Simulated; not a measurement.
## Calculated with an electronic-structure code: TaB2Ir2, settings compared

Launch command:

```bash
dft run input.yaml --threads 1 --pin off --max-ram 2560MiB --backend cpu --events-out ev --progress --plain --runs-dir out
```

Input:

```yaml
crystal:
  lattice:
    - [0.0, 3.006345, 0.0]
    - [3.006345, 0.0, 0.0]
    - [1.503172, 1.503172, -6.402497]
  atoms:
    - { symbol: Ir, position: [0.37347, 0.37347, 0.25306] }
    - { symbol: Ir, position: [0.62653, 0.62653, 0.74694] }
    - { symbol: B, position: [0.75, 0.25, 0.5] }
    - { symbol: B, position: [0.25, 0.75, 0.5] }
    - { symbol: Ta, position: [0.0, 0.0, 0.0] }
  symmetry: { tolerance: 0.0003 }
kpoints:
  mp_grid: { grid: [6, 6, 6], shift: [0, 0, 0] }
magnetization:
  spin_polarized: false
scf:
  occupations: { method: fermi_dirac }
hamiltonian:
  pseudopotentials: { kind: paw }
  xc: pbesol
basis:
  ecutwfc: 420
output:
  forces: true
  stress: true
  eigenvalues: true
```

Origin of the cell: a known structure type with other elements, at an estimated volume, so it need not be a known compound.

The smearing width isn't typed, so it takes its default of 0.1 eV.

Output of this run (shortened):

```
Pseudopotentials: kind: paw
Pseudopotential: Ir, paw, valence charge 17, recommended cutoff 420 eV (normal), Ir.paw
Pseudopotential: B, paw, valence charge 3, recommended cutoff 420 eV (normal), B.paw
Pseudopotential: Ta, paw, valence charge 13, recommended cutoff 420 eV (normal), Ta.paw
Functional definition: PBEsol
  exchange = pbesol_x
  correlation = pbesol_c
Crystal: 5 atoms, lattice volume = 57.866 Å³
Basis set: ecut = 420 eV, 1097 PW (Γ), exchange–correlation on 48×48×96 points (8 copies of the dense FFT grid, shifted against one another)
Bands: 32, of which v1, the nominal top of the filled ones, is band 27 counted from 1 (26 counted from 0)
Symmetry: 16 space group operations
Space group: I4/mmm (ITA 139), of the structure as read, at distance tolerance 1.2e-3 Å
k-points: 30 of 216
[… 8 lines left out …]
Initial density: superposition of atomic densities (neutral atoms: chi_scale 0, normalization atom), corrected by the library's trained network
Functional: x = pbesol(κ = 0.804, μ = 0.123457), c = pbesol(β = 0.046)
SCF iter   1: F=—  HF=-33709.929626 eV  Δρ=1.40e-2  dr2=3.35e-1
SCF iter   2: F=—  HF=-33709.906632 eV  Δρ=7.92e-3  dr2=1.20e-1
SCF iter   3: F=—  HF=-33709.893108 eV  Δρ=9.33e-4  dr2=1.13e-3
SCF iter   4: F=—  HF=-33709.892956 eV  Δρ=1.83e-4  dr2=1.34e-5
SCF iter   5: F=—  HF=-33709.892958 eV  Δρ=3.63e-5  dr2=1.10e-6
SCF iter   6: F=-33709.892957 eV  HF=-33709.892957 eV  Δρ=8.36e-6  dr2=3.42e-8
SCF 1 converged in 6 iterations: F = -33709.892957 eV  dr2 = 3.42e-8
SCF converged after 6 iterations
Free energy (F): -33709.892957 eV
Harris-Foulkes:  -33709.892957 eV  (|F-HF|=7.97e-9)
Internal energy: -33709.736032 eV  (E = F + TS)
E sigma→0 (E₀):  -33709.814495 eV
Entropy (-TS):   -0.156926 eV (-31.385 meV/atom)
Fermi energy:    21.476771 eV
--- Per-component energies (eV) ---
  E_band       = -321.374682
  E_kinetic    = 1716.196622
  E_local      = -3370.712643  (includes V_loc(G=0)·N_el)
  E_nonlocal   = 193.066456
  E_hartree    = 1307.666382
  E_xc         = -817.407140
  E_vxc        = -883.990731  (∫ρ·V_xc dr)
  E_paw        = -26602.106132  (= ΣΔE_a)
  E_vpaw       = -591.267119  (= ΣTr[D̂ρ^β])
  E_aug_tail   = 0.000240  (compensation charges beyond the density's cutoff)
  E_ewald      = -6137.213454
  E_core_change = 0.773638  (= ΣΔE_core)
  E_smearing   = -0.156926  (= −TS)
  Σ components = -33709.892957   (vs F -33709.892957, Δ=0.00e0)
--- Forces (eV/Å), atoms counted from 1 ---
  atom   1  Ir    -0.000000    -0.000000    -2.684782
  atom   2  Ir     0.000000     0.000000     2.684782
  atom   3  B     -0.000000     0.000000     0.000000
  atom   4  B      0.000000     0.000000    -0.000000
  atom   5  Ta    -0.000000    -0.000000     0.000000
  max |Σ_I F_I| component: 4.58e-16 eV/Å
--- Stress (GPa, compression-positive) ---
       10.142727       0.000000       0.000001
        0.000000      10.142727       0.000001
        0.000001       0.000001      27.565254
  P = ⅓ Tr σ = 15.9502 GPa (159.502 kbar)
```

The same input was run again with these changes:

1. `scf.occupations.method` fermi_dirac → methfessel_paxton; `scf.occupations.width` default → 0.025; `scf.mixing.algorithm` default → anderson; `scf.mixing.beta` default → 0.1; typed moments: none
2. `scf.lower_state_search` default → standard; `hamiltonian.hubbard` default → { sites: [{ species: Ta, l: d, u_eff: 4.0 }], double_counting: fll }; `scf.mixing.algorithm` default → broyden; `scf.mixing.beta` default → 0.7
3. `hamiltonian.hubbard` default → { sites: [{ species: Ta, l: d, u_eff: 6.0 }], double_counting: fll }; `accuracy` default → medium
4. `kpoints.mp_grid.shift` [0, 0, 0] → [0.5, 0.5, 0.5]; `crystal.symmetry` { tolerance: 0.0003 } → { detect: false }

```
 run        end  SCF iterations  P (GPa)  max force component (eV/Å)  moment (μB)  ΔE(σ→0) (meV/atom)
base  converged               6    15.95                       2.685            –                   0
   1  converged              13    15.49                       2.778            –                1.72
   2  converged              10    18.25                       2.889            –                   –
   3  converged              11    20.53                       3.039            –                   –
   4  converged               7    14.91                       3.057            –              -13.52
```

Energies are compared only where functional, datasets, charge and starting cell are the same.

Caveats of the base run: no moments, though an odd count or open d shells may carry them; no spin-orbit coupling, though heavy elements are present; the k mesh is coarse if the cell is a metal.

Time of the base run: 1.4 s of wall time on 1 CPU thread(s) of a shared host, from the program's own first density.
